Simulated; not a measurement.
Given:

ZnO:
Space group Fm-3m (No. 225); a = b = c = 4.330 Å, α = β = γ = 90.00°

```
atom  site  symmetry       x       y       z
----  ----  --------  ------  ------  ------
O       4a      m-3m  0.0000  0.0000  0.0000
Zn      4b      m-3m  0.5000  0.5000  0.5000
```
(The calculation used a cell of 2 atoms; values per cell refer to that cell.)

This is the PBE-relaxed structure.

All from DFT-PBE with PAW potentials, unless another level is named. Predict the vibrational entropy at 300 K.

25.8 J/(K·mol of atoms).

What about the Young's modulus?

163 GPa.

Next, the elastic constants (relaxed ions, GPa)?

C11 = 217, C12 = 140, C44 = 82.9.

This is a known high-pressure phase of the composition, computed here at zero pressure and temperature. Symmetry was held in the PBE relaxation; phonons on a q-mesh show no instability. The volume moved by 21 % from the start of the relaxation.

Potentials: the later of the program's two PAW sets.
